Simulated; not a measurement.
Input file for the program:

Input:
```yaml
crystal:
  lattice:
    - [-1.4751006817, 1.4751006817, 1.4751006817]
    - [1.4751006817, -1.4751006817, 1.4751006817]
    - [1.4751006817, 1.4751006817, -1.4751006817]
  atoms:
    - { symbol: V, position: [0.0, 0.0, 0.0] }
kpoints:
  mp_grid: { grid: [19, 19, 19] }
  band_path:
    path:
      - [[0.0, 0.0, 0.0], [0.5, -0.5, 0.5], [0.0, 0.0, 0.5], [0.0, 0.0, 0.0], [0.25, 0.25, 0.25], [0.5, -0.5, 0.5]]  # Γ-H-N-Γ-P-H
      - [[0.25, 0.25, 0.25], [0.0, 0.0, 0.5]]  # P-N
    npoints: 18
basis: { xc_grid: 2 }
hamiltonian:
  xc: pbe
  dispersion: d3bj
  pseudopotentials: { kind: paw }
scf:
  n_extra_bands: 8
  convergence: { dr2_threshold: 0.0000000001 }
  occupations: { method: gaussian, width: 0.1 }
checkpoint: { write: metal.run }
output:
  forces: true
  stress: true
  eigenvalues: true
  cutoff_correction: 700 eV
  dos:
    e_range: [-15.0, 12.0]
    de: 0.05
    nscf_kmesh: { grid: [29, 29, 29] }
    projected: { site_lists: { cell: [V] } }
```

Output (shortened):

```
Pseudopotential: V, paw, valence charge 13
Functional definition: PBE
Crystal: 1 atoms, lattice volume = 12.839 Å³
Basis set: ecut = 420 eV, 249 PW (Γ), exchange–correlation on 36×36×36 points (8 copies of the dense FFT grid, shifted against one another)
Bands: 15, of which v1, the nominal top of the filled ones, is band 7 counted from 1 (6 counted from 0)
Symmetry: 48 space group operations
Space group: Im-3m (ITA 229), of the structure as read, at distance tolerance 2.3e-5 Å
k-points: 220 of 6859
SCF iter   1: F=—  HF=-2913.112619 eV  |F-HF|=—  |Δ(HF+E_count)|=         —  Δρ=5.95e-3  dr2=1.27e-3  ethr=1.77e-3  ⟨swp⟩=4.7  Hψ=14927  notcnv=0
preconditioner: auto → none
SCF iter   2: F=—  HF=-2913.112610 eV  |F-HF|=—  |Δ(HF+E_count)|=   9.68e-6  Δρ=2.97e-3  dr2=2.93e-4  ethr=9.79e-6  ⟨swp⟩=1.0  Hψ=5060  notcnv=0  defer=2
SCF iter   3: F=—  HF=-2913.112713 eV  |F-HF|=—  |Δ(HF+E_count)|=   1.03e-4  Δρ=1.43e-3  dr2=1.94e-4  ethr=2.26e-6  ⟨swp⟩=2.5  Hψ=4080  notcnv=0  defer=2
SCF iter   4: F=—  HF=-2913.112650 eV  |F-HF|=—  |Δ(HF+E_count)|=   6.23e-5  Δρ=3.31e-5  dr2=4.36e-8  ethr=1.49e-6  ⟨swp⟩=2.6  Hψ=4095  notcnv=0  defer=2
SCF iter   5: F=—  HF=-2913.112651 eV  |F-HF|=—  |Δ(HF+E_count)|=   7.78e-7  Δρ=1.62e-5  dr2=2.52e-8  ethr=3.35e-10  ⟨swp⟩=2.0  Hψ=4236  notcnv=0  defer=2
SCF iter   6: F=—  HF=-2913.112651 eV  |F-HF|=—  |Δ(HF+E_count)|=   4.72e-9  Δρ=6.44e-6  dr2=4.38e-9  ethr=1.94e-10  ⟨swp⟩=1.1  Hψ=2840  notcnv=0  defer=2
SCF iter   7: F=—  HF=-2913.112651 eV  |F-HF|=—  |Δ(HF+E_count)|=   1.04e-9  Δρ=1.18e-6  dr2=1.49e-10  ethr=3.37e-11  ⟨swp⟩=1.6  Hψ=3151  notcnv=0  defer=2
SCF iter   8: F=-2913.112651 eV  HF=-2913.112651 eV  |F-HF|=4.55e-13  |Δ(HF+E_count)|=  3.59e-11  Δρ=1.10e-7  dr2=1.30e-12  ethr=1.00e-12  ⟨swp⟩=5.7  Hψ=10491  notcnv=0
SCF 1 converged in 8 iterations: F = -2913.112651 eV  dr2 = 1.30e-12
NSCF: frozen V_eff on 110 k-points
NSCF: frozen V_eff on 680 k-points
SCF converged after 8 iterations
Free energy (F): -2913.112651 eV
Harris-Foulkes:  -2913.112651 eV  (|F-HF|=4.55e-13)
Internal energy: -2913.104747 eV  (E = F + TS)
E sigma→0 (E₀):  -2913.108699 eV
Entropy (-TS):   -0.007904 eV (-7.904 meV/atom)
Estimated correction to a cutoff of 700 eV: -0.002933 eV
Fermi energy:    17.475297 eV
--- Per-component energies (eV) ---
  E_band       = -131.806931
  E_kinetic    = 337.937386
  E_local      = -859.989279  (includes V_loc(G=0)·N_el)
  E_nonlocal   = -45.345708
  E_hartree    = 400.001132
  E_xc         = -130.988808
  E_vxc        = -166.117139  (∫ρ·V_xc dr)
  E_paw        = -1113.053800  (= ΣΔE_a)
  E_vpaw       = -198.294690  (= ΣTr[D̂ρ^β])
  E_aug_tail   = 0.000281  (compensation charges beyond the density's cutoff)
  E_ewald      = -1500.951866
  E_disp       = -0.714084  (pairwise vdW)
  E_smearing   = -0.007904  (= −TS)
  E_closure    =  0.000000  (closes the sum)
  Σ components = -2913.112651   (vs F -2913.112651, Δ=0.00e0)
  [band-id]    e_kinetic+e_local+e_nonlocal+2·e_hartree+e_vxc+e_vpaw+e_augmentation_tail = -131.806886   (vs E_band -131.806931, Δ=4.53e-5)
--- Forces (eV/Å), atoms counted from 1 ---
  atom   1  V      0.00000000     0.00000000     0.00000000
  max |Σ_I F_I| component: 0.0 eV/Å
--- Stress (GPa, compression-positive) ---
        0.002585       0.000000       0.000000
        0.000000       0.002585       0.000000
        0.000000       0.000000       0.002585
  P = ⅓ Tr σ = 0.0026 GPa (0.026 kbar)
--- Band table (eV; the first three rows and the last of 220) ---
  k-point 0: bands = ["-46.1632", "-19.3773", "-19.3773", "-19.3773", "10.7829", "17.8983", "17.8983", "17.8983", "20.0374", "20.0374", "38.3949", "38.3949", "38.3949", "45.5585", "45.5585"]
  k-point 1: bands = ["-46.1568", "-19.4071", "-19.3863", "-19.3775", "10.9001", "17.8467", "17.8880", "17.9840", "19.9762", "20.0407", "38.2043", "38.3831", "38.4998", "45.2012", "45.8083"]
  k-point 2: bands = ["-46.1383", "-19.4930", "-19.4122", "-19.3782", "11.2427", "17.7001", "17.8420", "18.2364", "19.8309", "20.0525", "37.6313", "38.2705", "38.7957", "44.5942", "46.3277"]
  k-point 219: bands = ["-45.7631", "-20.0889", "-20.0831", "-20.0831", "14.2820", "14.2862", "21.3483", "21.3483", "21.4168", "27.8966", "28.3042", "28.3042", "35.0108", "35.1537", "40.6401"]
```

Cost: very roughly 8 core-seconds on shared cores.

The PBE+D3(BJ) relaxation kept the symmetry of its start. The run is not spin-polarised. The pairwise dispersion correction was not fitted to metals.

Potentials: the later of the program's two PAW sets.

The program is a plane-wave DFT code.
